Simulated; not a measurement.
YAs₄Si₂:
```yaml
crystal:
  lattice:
    - [3.82002, 0.00000, 0.00000]
    - [-1.91001, 3.30823, 0.00000]
    - [0.00000, 0.00000, 47.00000]
  atoms:
    - { symbol: As, position: [0.33333, 0.66667, 0.39054] }
    - { symbol: Si, position: [0.66667, 0.33333, 0.41298] }
    - { symbol: As, position: [0.66667, 0.33333, 0.46241] }
    - { symbol: Y, position: [0.00000, 0.00000, 0.50000] }
    - { symbol: As, position: [0.33333, 0.66667, 0.53759] }
    - { symbol: Si, position: [0.33333, 0.66667, 0.58702] }
    - { symbol: As, position: [0.66667, 0.33333, 0.60946] }
```
The layer is periodic in x and y and isolated along z.

Relaxed with PBE.

Problem. Decompose the optical modes at Γ and say which are infrared and Raman allowed.

Solution. Point group -3m: 3A1g + 3A2u + 3Eg + 3Eu. Infrared: A2u, Eu. Raman: A1g, Eg.

Problem. Assign frequencies (DFPT, DFT-PBE with PAW potentials).

Solution. Eg 37, Eu 53, Eg 90, A1g 90, A2u 136, Eu 171, A2u 225, A1g 226, Eg 335, Eu 336, A2u 437, A1g 438 cm⁻¹.

Space group P-3m1 (MA2Z4 (octahedral core, outer Z over the far inner Z)-type). The layer was typed in or built on a layer type; whether it exists free-standing was not checked. The PBE relaxation kept the symmetry of its start; whether a distortion lowers the energy is not shown. The workflow began spin-polarised and lost its moments. As this level gives no gap, phonon frequencies hold no LO–TO term and depend on the k-mesh and smearing (Fermi–Dirac, 0.1 eV here).

Potentials: the later of the program's two PAW sets.
